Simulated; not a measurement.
Mo2Cl2N:
```xyz
5
Lattice="3.1478 0.0000 0.0000 -1.5739 2.7261 0.0000 0.0000 0.0000 38.0000" Properties=species:S:1:pos:R:3 pbc="T T F"
Cl     0.0000     0.0000    16.0154
Mo     1.5739     0.9087    17.8860
N      0.0000     0.0000    19.0000
Mo     0.0000     1.8174    20.1140
Cl     0.0000     0.0000    21.9846
```
Free-standing layer in the xy plane with vacuum along z and no interaction between images.

Relaxed with PBE.

### Question
Decompose the optical modes at Γ and say which are infrared and Raman allowed.

### Answer
Point group -3m: 2A1g + 2A2u + 2Eg + 2Eu. Infrared: A2u, Eu. Raman: A1g, Eg.

### Question
Assign frequencies (DFPT, PBE in a plane-wave PAW code).

### Answer
Eu 102, Eg 103, Eg 111, Eu 182, A1g 197, A1g 278, A2u 293, A2u 455 cm⁻¹.

Space group P-3m1 (M2XT2 MXene (hcp sites)-type). The layer was typed in or built on a layer type; whether it exists free-standing was not checked. The PBE relaxation kept the symmetry of its start; whether a distortion lowers the energy is not shown. The workflow began spin-polarised and lost its moments. As this level gives no gap, phonon frequencies hold no LO–TO term and depend on the k-mesh and smearing (Fermi–Dirac, 0.1 eV here).

Potentials: the later of the program's two PAW sets.
